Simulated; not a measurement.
## ThSi2Pt2: input and output

Input file of the program:

```yaml
crystal:
  lattice:
    - [0.0, 4.224279, 0.0]
    - [4.224279, 0.0, 0.0]
    - [2.11214, 2.11214, -4.856764]
  atoms:
    - { symbol: Si, position: [0.375, 0.375, 0.25] }
    - { symbol: Si, position: [0.625, 0.625, 0.75] }
    - { symbol: Pt, position: [0.75, 0.25, 0.5] }
    - { symbol: Pt, position: [0.25, 0.75, 0.5] }
    - { symbol: Th, position: [0.0, 0.0, 0.0] }
  symmetry: { tolerance: 0.0003 }
kpoints:
  mp_grid: { grid: [9, 9, 9], shift: [0, 0, 0] }
  band_path:
    path:
      - [0.0, 0.0, 0.0]
      - [0.5, 0.5, 0.5]
      - [0.5, 0.5, 0.25]
      - [0.0, 0.5, 0.0]
      - [0.0, 0.0, 0.0]
      - [0.0, 0.0, -0.5]
      - [0.0, 0.40543701, -0.2972815]
      - [0.0, 0.59456299, 0.2972815]
      - [0.0, 0.0, 0.0]
      - [0.5, 0.5, 0.5]
      - [0.40543701, 0.59456299, 0.5]
    npoints: 14
magnetization:
  spin_polarized: false
scf:
  occupations: { method: fermi_dirac }
  lower_state_search: "off"
  max_iter: 200
hamiltonian:
  pseudopotentials: { kind: paw }
  xc: pbesol
basis:
  ecutwfc: 420
  fft_grid_basis: typed
output:
  forces: true
  stress: true
  eigenvalues: true
  bader: true
  populations: true
  elf: true
  write_potential: true
  volumetric_format: npy
  dos:
    e_range: [-12, 8]
    de: 0.05
    projected: { site_lists: { Pt: [Pt], Si: [Si], Th: [Th] } }
  write_density: true
checkpoint:
  read: saved_state
```

Command:

```sh
dft run input.yaml --threads 1 --pin off --max-ram 2560MiB --backend cpu --events-out ev --progress --plain --runs-dir out
```

The run starts from an earlier solution of this cell. 

Parts of the output:

```
Pseudopotentials: kind: paw
Pseudopotential: Si, paw, valence charge 4, recommended cutoff 420 eV (normal), Si.paw
Pseudopotential: Pt, paw, valence charge 18, recommended cutoff 420 eV (normal), Pt.paw
Pseudopotential: Th, paw, valence charge 12, recommended cutoff 420 eV (normal), Th.paw
Functional definition: PBEsol
  exchange = pbesol_x
  correlation = pbesol_c
Crystal: 5 atoms, lattice volume = 86.667 Å³
Basis set: ecut = 420 eV, 1677 PW (Γ), exchange–correlation on 60×60×80 points (8 copies of the dense FFT grid, shifted against one another)
Bands: 34, of which v1, the nominal top of the filled ones, is band 28 counted from 1 (27 counted from 0)
Symmetry: 16 space group operations
Space group: I4/mmm (ITA 139), of the structure as read, at distance tolerance 1.3e-3 Å
k-points: 75 of 729
Initial density: read from a saved state, or passed on in memory by an earlier SCF of this step, an earlier step, the calling program or the single point that the run made first
Functional: x = pbesol(κ = 0.804, μ = 0.1235), c = pbesol(β = 0.046)
SCF iter   1: F=—  Δρ=1.30e-3  dr2=3.12e-3
SCF iter   2: F=—  Δρ=5.35e-4  dr2=3.59e-4
SCF iter   3: F=—  Δρ=2.09e-4  dr2=8.52e-5
SCF iter   4: F=—  Δρ=5.40e-5  dr2=3.08e-6
SCF iter   5: F=—  Δρ=1.65e-5  dr2=3.56e-7
SCF iter   6: F=-39072.0680 eV  Δρ=3.12e-6  dr2=1.05e-8
Free energy (F): -39072.0680 eV
Harris-Foulkes:  -39072.0680 eV  (|F-HF|=6.83e-9)
Internal energy: -39071.9889 eV  (E = F + TS)
E sigma→0 (E₀):  -39072.0284 eV
Entropy (-TS):   -0.0791 eV (-15.824 meV/atom)
Fermi energy:    17.6799 eV
--- Per-component energies (eV) ---
  E_band       = -376.4124
  E_kinetic    = 1595.9751
  E_local      = -5037.1974  (includes V_loc(G=0)·N_el)
  E_nonlocal   = 612.7794
  E_hartree    = 1987.1385
  E_xc         = -1023.9694
  E_vxc        = -886.7201  (∫ρ·V_xc dr)
  E_paw        = -31504.3987  (= ΣΔE_a)
  E_vpaw       = -635.5210  (= ΣTr[D̂ρ^β])
  E_aug_tail   = 0.0004  (compensation charges beyond the density's cutoff)
  E_ewald      = -5703.0913
  E_core_change = 0.7744  (= ΣΔE_core)
  E_smearing   = -0.0791  (= −TS)
--- Forces (eV/Å), atoms counted from 1 ---
  atom   1  Si     0.0000     0.0000     0.8947
  atom   2  Si     0.0000     0.0000    -0.8947
  atom   3  Pt     0.0000     0.0000     0.0000
  atom   4  Pt     0.0000     0.0000     0.0000
  atom   5  Th     0.0000     0.0000     0.0000
--- Stress (GPa, compression-positive) ---
        4.5219       0.0000       0.0000
        0.0000       4.5219       0.0000
        0.0000       0.0000       4.9603
  P = ⅓ Tr σ = 4.6680 GPa (46.680 kbar)
--- Löwdin populations: 5 sites ---
  site symbol       q [e]
     0     Si      4.1451
     1     Si      4.1451
     2     Pt     17.6129
     3     Pt     17.6129
     4     Th     12.0479
  spilling = 0.0078 (of n_electrons = 56.0000)
--- Bader charges: 5 sites ---
  site symbol  charge [e]  shift [e]
     0     Si      0.4854     0.0073
     1     Si      0.4854     0.0073
     2     Pt     -1.3802     0.0073
     3     Pt     -1.3802     0.0073
     4     Th      1.7897     0.0000
```

Origin: a database entry at a rescaled volume.

Timing: the run behind this (5 atoms in its input) needed 67 s (wall time) on one thread (processor not recorded). The program was a development build.
